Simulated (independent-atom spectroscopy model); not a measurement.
## Microprobe k-ratios of PI₃

Material: PI₃, density 3.905 g/cm³ (from a DFT-relaxed cell). k-ratios are calculated against notional pure-element standards by Monte Carlo with 8000 tracks; absorption is included, secondary fluorescence is not, and H to Be give no line.

Beam 20 keV at normal incidence, take-off angle 40°.

```
line  mass share (%)  k-ratio  k / mass fraction  escaping fraction  mean depth (nm)
P Kα             7.5   0.0521               0.69               0.50              730
I Lα            92.5    0.899               0.97               0.86              670
```

Run: 0.70 s of CPU time on 1 thread of Intel(R) Xeon(R) Processor @ 2.60GHz (shared host), peak memory 0.87 GiB. The time includes the standards where they had not yet been cached.
